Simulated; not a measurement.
**LiInF4 and its competing phases**

Method: DFT PBE, scalar-relativistic, plane waves, PAW. All cells share a 420 eV cutoff and Γ-centred k meshes spaced at most about 0.3 Å⁻¹ (2π included). No spin polarisation.

Energies over the elements count from the elements' standard structures at the same level (F₂ as a molecule), with no fitted energy shifts.

These are static total energies at zero pressure.

The competitors are the elements and 10 reference phases of this chemical system (from databases or known types, among them InF3, Li13In3, Li2In, Li3In, Li3In2, Li5In4, LiF, LiIn), relaxed at the same level; other known phases may be missing.

The candidate was reached from: a relaxed cell, shaken at random and relaxed again.

```
CELL_PARAMETERS angstrom
3.67415 0.00000 0.00000
0.67898 5.17187 0.00000
0.09308 0.69301 7.37203
ATOMIC_POSITIONS crystal
Li 0.93131 0.95627 0.72770
Li 0.06869 0.04373 0.27230
In 0.50000 0.50000 0.00000
In 0.50000 0.50000 0.50000
F 0.44261 0.75461 0.72258
F 0.43374 0.73297 0.23019
F 0.05456 0.26030 0.03641
F 0.05039 0.25356 0.52028
F 0.56626 0.26703 0.76981
F 0.55739 0.24539 0.27742
F 0.94544 0.73970 0.96359
F 0.94961 0.74644 0.47972
```

Q: Where does it stand against these competitors?

A: Not the lowest form: another structure of the same formula lies lower. Its formation energy is -2.586 eV/atom. The lowest competing phase at this composition is this:

```tsv
phase	space group	source	share of atoms	ΔE_f (eV/atom)
LiInF4	Pbcn (No. 60)	Materials Project	1.0000	-2.657
```

The candidate lies 71 meV/atom above this phase. The candidate matches no cell in the subsets of the Crystallography Open Database and the Materials Project at hand. It is metastable at best. Whether it is a true minimum wasn't tested by phonons.
